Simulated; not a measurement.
**Relaxing SbPb**

Theory: DFT PBEsol, scalar-relativistic, plane waves, PAW. Run with 420 eV cutoff, 12×12×8 k-mesh, Gaussian smearing of 0.10 eV, no spin polarisation.

What was changed: relaxed at 1 GPa.

A cell with an odd number of electrons and no spin polarisation is a metal by construction and may be lower with spin. Spin–orbit coupling is left out, which can shift energies with elements as heavy as these.

Input:

```yaml
crystal:
  lattice:
    - [2.0009897039, -2.6410560097, 0.0]
    - [2.0009897039, 2.6410560097, 0.0]
    - [0.0, 0.0, 5.2763718463]
  atoms:
    - { symbol: Sb, position: [0.5, 0.5, 0.5] }
    - { symbol: Pb, position: [0.0, 0.0, 0.0] }
basis:
  ecutwfc: 420
kpoints:
  mp_grid: { grid: [12, 12, 8] }
hamiltonian:
  xc: pbesol
scf:
  occupations: { method: gaussian, width: 0.1 }
output:
  forces: true
  stress: true
  eigenvalues: true
relax:
  adjacent_minimum: "off"
  f_tol: 0.008
  max_steps: 50
  cell: { stress_tol: 0.08, p_target: 1.0 }
```

F is the free energy. Steps run on the plane waves of an earlier cell, but the last one, and at times one on the way, on a freshly chosen basis, so a repeated geometry can differ a little in energy. The relaxation lowers the enthalpy F + PV at the target pressure, so F itself can rise.

Steps:

| step | F − F(1) (eV) | largest force component (eV/Å) | V (Å³/atom) | P (GPa) |
| --- | --- | --- | --- | --- |
| 1 | 0.0000 | 0.000 | 27.884 | 0.54 |
| 2 | 0.0031 | 0.000 | 27.584 | 1.18 |
| 3 | 0.0020 | 0.000 | 27.668 | 1.00 |
| 4 | 0.0021 | 0.000 | 27.668 | 1.00 |

Relaxed structure:

```
CELL_PARAMETERS angstrom
1.99519 -2.63523 0.00000
1.99519 2.63523 0.00000
0.00000 0.00000 5.26219
ATOMIC_POSITIONS crystal
Sb 0.50000 0.50000 0.50000
Pb 0.00000 0.00000 0.00000
```

Symmetry: Cmmm, No. 65, orthorhombic system. Conventional cell: a = 3.990 Å, b = 5.270 Å, c = 5.262 Å, α = 90.00°, β = 90.00°, γ = 90.00°. Sb (site symmetry mmm) is surrounded by 8 Pb at 3.30 to 3.72 Å and 4 Sb at 3.31 Å. Pb (site symmetry mmm) is surrounded by 8 Sb at 3.30 to 3.72 Å and 4 Pb at 3.31 Å.

The run converged. The run took of the order of 50 core-seconds.